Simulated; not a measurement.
A starting guess for MgRh:

```xyz
2
Lattice="3.0992 0.0000 0.0000 0.0000 3.0992 0.0000 0.0000 0.0000 3.0992" Properties=species:S:1:pos:R:3 pbc="T T T"
Rh     1.5496     1.5496     1.5496
Mg     0.0000     0.0000     0.0000
```

Q: What pressure does the unnamed program at the r²SCAN level (PAW) find here?

A: -1.1 GPa.

Q: Cell and atoms are relaxed under the start's symmetry. What changes?

A: The volume shrinks by 0.9 % and the energy changes by 0 meV/atom; space group Pm-3m. Structure at the end of this first relaxation, on a coarse k-mesh:
```xyz
2
Lattice="3.0903 0.0000 0.0000 0.0000 3.0903 0.0000 0.0000 0.0000 3.0903" Properties=species:S:1:pos:R:3 pbc="T T T"
Rh     1.5451     1.5451     1.5451
Mg     0.0000     0.0000     0.0000
```

The workflow started from an entry of the Crystallography Open Database (COD). Its standing as an ambient phase is unchecked. The r²SCAN relaxation kept the symmetry of its start; whether a distortion lowers the energy is not shown. No spin polarisation was allowed.

Potentials: the later of the program's two PAW sets.
